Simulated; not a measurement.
CdSe (wurtzite, P6_3mc) under volume change, plane-wave PAW PBE, shape and atoms relaxed at each volume.

```tsv
V (Å³/atom)	E − E(relaxed) (meV/atom)	P (GPa)	gap on the k-mesh (eV)
27.075	40.2	5.25	0.75
27.968	16.8	3.19	0.68
28.860	4.0	1.46	0.61
29.753	0.0	0.00	0.54
30.645	[?]	[?]	[?]
31.538	13.3	-2.26	0.42
32.431	[?]	[?]	[?]
```

Question: Some entries are withheld; supply them.

Answer: 
- 30.645, E − E(relaxed) (meV/atom): 3.5
- 30.645, P (GPa): -1.23
- 30.645, gap on the k-mesh (eV): 0.48
- 32.431, E − E(relaxed) (meV/atom): 28.4
- 32.431, P (GPa): -3.14
- 32.431, gap on the k-mesh (eV): 0.36

Question: What does a third-order Birch–Murnaghan fit give for V₀, B₀ and B′?

Answer: V₀ = 29.76 Å³/atom, B₀ = 44.6 GPa, B′ = 4.7.

Question: How does the gap respond to pressure near equilibrium?

Answer: dE_g/d ln V ≈ -2.2 eV, so dE_g/dP = −(dE_g/d ln V)/B₀ ≈ 49 meV/GPa (for the gap sampled on this mesh).

The PBE relaxation kept the symmetry of its start. Scalar-relativistic: spin–orbit coupling is off unless named, which matters more the heavier the elements.

Potentials: the later of the program's two PAW sets.
